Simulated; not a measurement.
## HfO₂ (P4_2/nmc), random displacements

Theory: DFT LDA, scalar-relativistic, plane waves, PAW. Settings: plane waves to 420 eV, k-mesh 6×6×6 (Γ-centred), Gaussian smearing 0.05 eV. Spin–orbit coupling is left out, which matters for the heavy elements here. No spin polarisation. Energies are free energies at this smearing, counted from the undisturbed cell; pressure is positive in compression.

Zero of the scan (as given, not relaxed at this level; this form isn't the usual structure):

```xyz
6
Lattice="3.5580 0.0000 0.0000 0.0000 3.5580 0.0000 0.0000 0.0000 5.1719" Properties=species:S:1:pos:R:3 pbc="T T T"
Hf    1.7790    1.7790    2.5859
Hf    0.0000    0.0000    0.0000
O     0.0000    1.7790    3.6059
O     1.7790    0.0000    4.1519
O     1.7790    0.0000    1.5660
O     0.0000    1.7790    1.0199
```

The atoms are displaced (Å, in the unstrained cell):

```
atom ux uy uz
 Hf1  -0.050   0.065   0.023
 Hf2  -0.004  -0.007   0.011
  O3  -0.033  -0.027  -0.016
  O4  -0.012  -0.047   0.001
  O5   0.109   0.045   0.015
  O6  -0.010  -0.029  -0.034
```

Strain (Voigt, engineering shear): (-0.0307, 0.0005, -0.0175, -0.0205, -0.0178, -0.0176).

(1) What are the energy change, the stress and the forces?

## Answers

(1) ΔE = 32.1 meV/atom; stress (xx, yy, zz, yz, xz, xy; compression positive) (15.68, 5.81, 9.74, 2.01, -0.28, 3.13) GPa; gap on the mesh 4.70 eV.
```csv
atom,Fx (eV/Å),Fy,Fz
Hf1,0.10,0.08,-1.30
Hf2,0.00,-0.51,0.47
O3,0.23,-0.17,0.79
O4,-0.19,0.13,-0.46
O5,-0.77,-0.72,0.09
O6,0.63,1.18,0.41
```

Cost: 1 run of about 0.4 core-minutes, on Intel Xeon Platinum 8375C (Ice Lake) (shared hosts).